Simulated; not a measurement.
Crystals of one structure type (zinc blende), relaxed and computed with r²SCAN in a plane-wave PAW code; HSE06 gaps on those cells.

```csv
crystal,a (Å),gap (eV),B₀ by P(V) fit (GPa),G_Hill (GPa),Θ_D (K),HSE06 gap (eV)
GaP,5.451,1.84,87.6,57.9,453,2.26
GaAs,5.666,0.96,72.3,47.8,350,1.36
GaSb,6.131,0.42,52.9,34.8,270,0.77
InSb,6.556,none,43.5,22.6,204,not given
```

All cells were relaxed under the symmetry of their starts (and spin orders); stability against distortions was not tested throughout. Spin–orbit coupling is left out wherever it is not named.

Potentials: the later of the program's two PAW sets.
